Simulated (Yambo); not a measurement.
Yambo run on SiC (space group P3m1, No. 156). The wavefunctions are LDA (Quantum ESPRESSO, PseudoDojo norm-conserving, 82 Ry, no spin-orbit coupling) ones on a 6×6×1 mesh (20 occupied bands); a = b = 3.077 Å, c = 12.584 Å, α = β = 90.00°, γ = 120.00°.

Yambo input:

```
rim_cut
gw0
dyson
el_el_corr
HF_and_locXC
ppa
em1d
RandQpts= 1000000
RandGvec= 1 Ry
EXXRLvcs= 82 Ry
VXCRLvcs= 328 Ry
Chimod= "HARTREE"
% BndsRnXp
 1 | 148 |
%
NGsBlkXp= 2 Ry
% LongDrXp
 1.0 | 1.0 | 1.0 |
%
PPAPntXp= 27.2114 eV
% GbndRnge
 1 | 148 |
%
GTermKind= "BG"
DysSolver= "n"
ExtendOut
% QPkrange
 1 | 1 | 20 | 20 |
 4 | 4 | 20 | 21 |
%
```

k points by index: 1 = Γ, 4 = M.

The o-*.qp file then holds:

```
#    K-point    Band    Eo [eV]    E [eV]    E-Eo [eV]    Vxc [eV]    Vnlxc [eV]    Sc|Eo [eV]    Sc|E [eV]    dSc/dw|Eo [eV]    Re(Z)    Im(Z)
#
    1    20    0.000000    0.047432    0.047432    -14.87152    -17.46038    2.647066    2.636284    -6.195887    0.814533    -0.001119
    4    20    -1.383181    -1.528357    -0.145176    -14.24693    -17.38747    2.961105    2.995365    -6.417480    0.809166    -0.001170
    4    21    1.912831    2.517666    0.604835    -11.02210    -6.739091    -3.552853    -3.678177    -5.637486    0.828380    -0.001035
```
(The two width columns are left out.) Convergence of these settings isn't established.

Geometry of the Materials Project entry, not relaxed at this level.

This is not the ordinary phase of the substance.
